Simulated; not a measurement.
Si (P6_3/mmc), relaxed with r²SCAN (plane waves, PAW): a = b = 3.832 Å, c = 6.341 Å, α = β = 90.00°, γ = 120.00°.

```
Quantity              Result
--------------------  ------
gap (eV)                0.61
B₀ by P(V) fit (GPa)    96.7
```

The same phase is relaxed and computed with HSE06 in the same code. What are the cell and these values now?

a = b = 3.833 Å, c = 6.326 Å, α = β = 90.00°, γ = 120.00°.

- gap (eV) = 0.96
- B₀ by P(V) fit (GPa) = 98.1

Not the usual ambient phase: Si, P6_3/mmc (Si on 4f). All cells were relaxed under the symmetry of their starts (and spin orders); stability against distortions was not tested throughout.

Potentials: the earlier of the program's two PAW sets. The files were generated under PBE; for other functionals the program regenerates the frozen cores, and for LDA and PBEsol the local potential too.

The program is a plane-wave DFT code.
